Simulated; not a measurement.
A distorted cell of SiO₂ (space group P6_3/mmc):

```xyz
12
Lattice="5.2693 0.0000 0.0000 -2.6346 4.5633 0.0000 0.0000 0.0000 8.5969" Properties=species:S:1:pos:R:3 pbc="T T T"
Si     2.6346     1.5211     8.0604
Si     0.0000     3.0422     0.5365
Si     0.0000     3.0422     3.7619
Si     2.6346     1.5211     4.8349
O     -1.3173     2.2817     0.0000
O      2.6346     0.0000     4.2984
O      1.3173     2.2817     0.0000
O     -1.3173     2.2817     4.2984
O      2.6346     0.0000     0.0000
O      1.3173     2.2817     4.2984
O      2.6346     1.5211     6.4477
O      0.0000     3.0422     2.1492
```

Calculation: r2SCAN (plane waves to 500 eV, PAW, scalar-relativistic). k mesh 6×6×3 (Γ-centred), Fermi-Dirac smearing 0.05 eV. The energy includes the smearing's −TS. Compression counts positive. SiO2 was relaxed with its symmetry unable to fall. This is one of several known forms of SiO2; the measured ambient cells at hand have space group No. 92 or 136 or 152 or 180.

Task: Give the stress tensor in GPa and the pressure.

Result: 
```
   -3.0      0.0      0.0
    0.0     -3.0      0.0
    0.0      0.0     -3.0
```
The pressure, a third of the trace, is -3.0 GPa.

Task: It is the relaxed cell scaled evenly to V/V₀ = 1.020, atoms relaxed where free. What is its energy relative to the relaxed cell?

Result: 3.2 meV/atom.

(Under strain, the slope of the energy per volume gives the stress and its curvature an elastic modulus.)
